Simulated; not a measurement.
Starting cell, TiPbO₃ (cubic perovskite):

```
CELL_PARAMETERS angstrom
      3.91951     0.00000     0.00000
      0.00000     3.91951     0.00000
      0.00000     0.00000     3.91951
ATOMIC_POSITIONS crystal
  Pb 0.00000 0.00000 0.00000
  Ti 0.50000 0.50000 0.50000
  O  0.00000 0.50000 0.50000
  O  0.50000 0.50000 0.00000
  O  0.50000 0.00000 0.50000
```

In this cell atom 5 (O, nearest neighbour Ti at 1.960 Å; its periodic images, 3.9 Å or more away, move with it) is moved by u·(1.000, 0.000, 0.000) + v·(0.000, 0.000, 1.000); the rest is frozen.

Level of theory: PBEsol (plane waves to 420 eV, PAW, scalar-relativistic). k mesh 7×7×7 (Γ-centred), Fermi-Dirac smearing 0.05 eV. Energies are smeared free energies. Spin-orbit coupling is left out, though Pb is heavy. The PAW data are the program's earlier set. This is a high-temperature form of TiPbO3. TiPbO3 is run without spin polarisation. TiPbO3 was relaxed with its symmetry unable to fall. ΔE is measured from the undisplaced structure. Axes are in Å.

Question: What ΔE (meV/cell) does the calculation give at all points of the grid u = -0.490, -0.327, -0.163, 0.000, 0.163, 0.327, 0.490 by v = -0.490, -0.327, -0.163, 0.000, 0.163, 0.327, 0.490?

Answer: ΔE (meV/cell), with u across and v down:

```csv
v \ u,-0.490,-0.327,-0.163,0.000,0.163,0.327,0.490
-0.490,1169,739,520,455,520,739,1169
-0.327,739,409,238,187,238,409,739
-0.163,520,238,89,44,89,238,520
0.000,455,187,44,0,44,187,455
0.163,520,238,89,44,89,238,520
0.327,739,409,238,187,238,409,739
0.490,1169,739,520,455,520,739,1169
```

(For displaced atoms, the force is minus the slope of the energy, and its curvature is a force constant, which sets phonon frequencies.)
